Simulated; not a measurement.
Input:

Input:
```yaml
crystal:
  lattice:
    - [3.1621925845, 0.0, 0.0]
    - [-1.5810962923, 2.7385391099, 0.0]
    - [0.0, 0.0, 14.3080418689]
  atoms:
    - { symbol: Nb, position: [0.6666666667, 0.3333333333, 0.9174938229] }
    - { symbol: Nb, position: [0.3333333333, 0.6666666667, 0.0825061771] }
    - { symbol: Nb, position: [0.3333333333, 0.6666666667, 0.4174938229] }
    - { symbol: Nb, position: [0.6666666667, 0.3333333333, 0.5825061771] }
    - { symbol: In, position: [0.6666666667, 0.3333333333, 0.25] }
    - { symbol: In, position: [0.3333333333, 0.6666666667, 0.75] }
    - { symbol: C, position: [0.0, 0.0, 0.0] }
    - { symbol: C, position: [0.0, 0.0, 0.5] }
kpoints:
  mp_grid: { grid: [15, 15, 3] }
basis: { xc_grid: 2 }
hamiltonian:
  xc: pbesol
  pseudopotentials: { kind: paw }
scf:
  occupations: { method: gaussian, width: 0.05 }
relax:
  f_tol: 0.002
  max_steps: 60
  cell: { stress_tol: 0.015 }
output: { eigenvalues: true }
```

Output (shortened):

```
Pseudopotential: Nb, paw, valence charge 13
Pseudopotential: In, paw, valence charge 13
Pseudopotential: C, paw, valence charge 4
Functional definition: PBEsol
Crystal: 8 atoms, lattice volume = 123.905 Å³
Basis set: ecut = 420 eV, 2399 PW (Γ), exchange–correlation on 48×48×192 points (8 copies of the dense FFT grid, shifted against one another)
Bands: 52, of which v1, the nominal top of the filled ones, is band 43 counted from 1 (42 counted from 0)
Symmetry: 24 space group operations
Space group: P63/mmc (ITA 194), of the structure as read, at distance tolerance 5.0e-5 Å
k-points: 54 of 675
SCF 1 converged in 6 iterations: F = -29530.108317 eV  dr2 = 1.63e-8
relax step   1: F+E_penalty+E_count = -29530.10831658 eV  Δ(F+E_penalty+E_count) = +0.000e0 eV  max|allowed force component| = 2.989e-2 eV/Å  Δτ_max = 0.0000 Å  P = -0.030 GPa  Ω = 123.905 Å³  (6 SCF iters, dr2 threshold 1.00e-7 eV, accepted)
Crystal: 8 atoms, lattice volume = 123.665 Å³
SCF 2 converged in 6 iterations: F = -29530.108574 eV  dr2 = 2.72e-9
relax step   2: F+E_penalty+E_count = -29530.10857442 eV  Δ(F+E_penalty+E_count) = -2.578e-4 eV  max|allowed force component| = 3.053e-2 eV/Å  Δτ_max = 0.0035 Å  P = +0.127 GPa  Ω = 123.665 Å³  energy of the carried Pulay correction = +1.611e-4 eV  (6 SCF …
Crystal: 8 atoms, lattice volume = 123.832 Å³
SCF 3 converged in 6 iterations: F = -29530.108679 eV  dr2 = 8.76e-10
relax step   3: F+E_penalty+E_count = -29530.10867935 eV  Δ(F+E_penalty+E_count) = -1.049e-4 eV  max|allowed force component| = 1.588e-4 eV/Å  Δτ_max = 0.0019 Å  P = -0.023 GPa  Ω = 123.832 Å³  energy of the carried Pulay correction = +4.847e-5 eV  (6 SCF …
Crystal: 8 atoms, lattice volume = 123.815 Å³
SCF 4 converged in 6 iterations: F = -29530.108693 eV  dr2 = 7.84e-12
relax step   4: F+E_penalty+E_count = -29530.10869282 eV  Δ(F+E_penalty+E_count) = -1.347e-5 eV  max|allowed force component| = 7.697e-4 eV/Å  Δτ_max = 0.0000 Å  P = +0.003 GPa  Ω = 123.815 Å³  energy of the carried Pulay correction = +5.989e-5 eV  (6 SCF …
Crystal: 8 atoms, lattice volume = 123.815 Å³
SCF 5 converged in 8 iterations: F = -29530.108628 eV  dr2 = 5.18e-17
relax step   5: F+E_penalty+E_count = -29530.10862781 eV  Δ(F+E_penalty+E_count) = +6.501e-5 eV  max|allowed force component| = 7.715e-4 eV/Å  Δτ_max = 0.0000 Å  P = +0.003 GPa  Ω = 123.815 Å³  stress off target by 3.69e-3 GPa  SCF on the basis re-selected at …
SCF converged after 8 iterations
Stability not checked: this state was not tested for a lower state beside it, because too few of the mixer's solves of this state at the end of the SCF gave a …
Free energy (F): -29530.108628 eV
Harris-Foulkes:  -29530.108628 eV  (|F-HF|=7.28e-12)
Internal energy: -29530.104757 eV  (E = F + TS)
E sigma→0 (E₀):  -29530.106692 eV
Entropy (-TS):   -0.003871 eV (-0.484 meV/atom)
Fermi energy:    16.475967 eV
--- Per-component energies (eV) ---
  E_band       = -214.106737
  E_kinetic    = 2248.364432
  E_local      = -4975.839603  (includes V_loc(G=0)·N_el)
  E_nonlocal   = 1270.142747
  E_hartree    = 1734.203105
  E_xc         = -1226.132377
  E_vxc        = -1176.214122  (∫ρ·V_xc dr)
  E_paw        = -20426.121034  (= ΣΔE_a)
  E_vpaw       = -1048.966486  (= ΣTr[D̂ρ^β])
  E_aug_tail   = 0.000086  (compensation charges beyond the density's cutoff)
  E_ewald      = -8155.990953
  E_core_change = 1.268842  (= ΣΔE_core)
  E_smearing   = -0.003871  (= −TS)
  E_closure    =  0.000000  (closes the sum)
  Σ components = -29530.108628   (vs F -29530.108628, Δ=0.00e0)
--- Forces (eV/Å), atoms counted from 1 ---
  atom   1  Nb     0.00000000     0.00000000    -0.00077152
  atom   2  Nb     0.00000000     0.00000000     0.00077152
  atom   3  Nb     0.00000000     0.00000000    -0.00077152
  atom   4  Nb     0.00000000     0.00000000     0.00077152
  atom   5  In     0.00000000     0.00000000     0.00000000
  atom   6  In     0.00000000     0.00000000     0.00000000
  atom   7  C      0.00000000     0.00000000     0.00000000
  atom   8  C      0.00000000     0.00000000     0.00000000
  max |Σ_I F_I| component: 9.25e-17 eV/Å
--- Stress (GPa, compression-positive) ---
        0.003688       0.000000       0.000000
        0.000000       0.003688       0.000000
        0.000000       0.000000       0.001805
  P = ⅓ Tr σ = 0.0031 GPa (0.031 kbar)
--- Band table (eV; the first three rows and the last of 54) ---
  k-point 0: bands = ["-38.6718", "-38.6717", "-38.5653", "-38.5651", "-15.1995", "-15.1946", "-14.5377", "-14.5320", "-14.4979", "-14.4979", "-14.4978", "-14.4978", "-14.4131", "-14.4131", "-14.4131", "-14.4131", "1.8590", "1.8622", "1.8979", "1.8979", …
  k-point 1: bands = ["-38.6718", "-38.6717", "-38.5653", "-38.5652", "-15.1983", "-15.1959", "-14.5362", "-14.5334", "-14.4978", "-14.4978", "-14.4978", "-14.4978", "-14.4131", "-14.4131", "-14.4131", "-14.4131", "1.8598", "1.8614", "1.8979", "1.8979", …
  k-point 2: bands = ["-38.6677", "-38.6676", "-38.5632", "-38.5631", "-15.1922", "-15.1876", "-14.5677", "-14.5640", "-14.5081", "-14.5081", "-14.4986", "-14.4968", "-14.4361", "-14.4360", "-14.4154", "-14.4153", "1.8695", "1.8717", "1.8960", "1.8970", …
  k-point 53: bands = ["-38.5385", "-38.5385", "-38.5385", "-38.5385", "-15.0528", "-15.0526", "-15.0182", "-15.0182", "-15.0175", "-15.0175", "-14.7758", "-14.7756", "-14.5887", "-14.5887", "-14.5883", "-14.5883", "1.9839", "1.9859", "1.9968", "1.9968", …
--- Relaxed structure (4 steps of the walk, 4 accepted, 1 SCFs on fresh bases) ---
  F+E_penalty+E_count = -29530.10862781 eV   max|allowed force component| = 7.715e-4 eV/Å   (the final SCF, on the basis selected at the relaxed cell)
  cell:  # Å, volume = 123.8154 Å³
    - [3.158840300831822, 2.883681067117725e-11, 0.0]
    - [-1.5794201504408847, 2.735635947004018, 0.0]
    - [0.0, 0.0, 14.328106416429328]
  atoms:
    - { symbol: Nb, position: [0.6666666666666665, 0.3333333333333333, 0.9173819310813531] }
    - { symbol: Nb, position: [0.3333333333333333, 0.6666666666666666, 0.08261806891864701] }
    - { symbol: Nb, position: [0.3333333333333333, 0.6666666666666666, 0.4173819310813531] }
    - { symbol: Nb, position: [0.6666666666666665, 0.3333333333333333, 0.582618068918647] }
    - { symbol: In, position: [0.6666666666666665, 0.3333333333333333, 0.25] }
    - { symbol: In, position: [0.3333333333333333, 0.6666666666666666, 0.7500000000000001] }
    - { symbol: C, position: [0.0, 0.0, 0.0] }
    - { symbol: C, position: [0.0, 0.0, 0.5] }
```

Cost: roughly 120 core-seconds on shared cores.

Space group P6_3/mmc. The first step of the workflow began from a Materials Project structure, measured or hypothetical; the Crystallography Open Database copy checked does not list it. Whether it is the stable phase at ambient conditions was not checked. The PBEsol relaxation kept the symmetry of its start; whether a distortion lowers the energy is not shown. The run is not spin-polarised. Scalar-relativistic: spin–orbit coupling is off unless named, which matters more the heavier the elements.

Potentials: the later of the program's two PAW sets.

The program is a plane-wave DFT code.
